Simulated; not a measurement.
A starting guess for BAs:

```yaml
crystal:
  lattice:
    - [0.00000, 2.20608, 2.20608]
    - [2.20608, 0.00000, 2.20608]
    - [2.20608, 2.20608, 0.00000]
  atoms:
    - { symbol: As, position: [0.00000, 0.00000, 0.00000] }
    - { symbol: B, position: [0.50000, 0.50000, 0.50000] }
```

**Question.** What pressure does plane-wave PAW r²SCAN find here?

**Answer.** 22.5 GPa.

**Question.** Cell and atoms are relaxed under the start's symmetry. What changes?

**Answer.** The volume grows by 13.5 % and the energy changes by -92 meV/atom; space group Fm-3m. Structure at the end of this first relaxation, on a coarse k-mesh:
```yaml
crystal:
  lattice:
    - [0.00000, 2.30137, 2.30137]
    - [2.30137, 0.00000, 2.30137]
    - [2.30137, 2.30137, 0.00000]
  atoms:
    - { symbol: As, position: [0.00000, 0.00000, 0.00000] }
    - { symbol: B, position: [0.50000, 0.50000, 0.50000] }
```

The cell is a constructed one: a structure type filled with these elements; neither database checked (COD, Materials Project) lists it. It is not the phase usual at ambient conditions (space group No. 216). The r²SCAN relaxation kept the symmetry of its start; whether a distortion lowers the energy is not shown.

Potentials: the later of the program's two PAW sets.
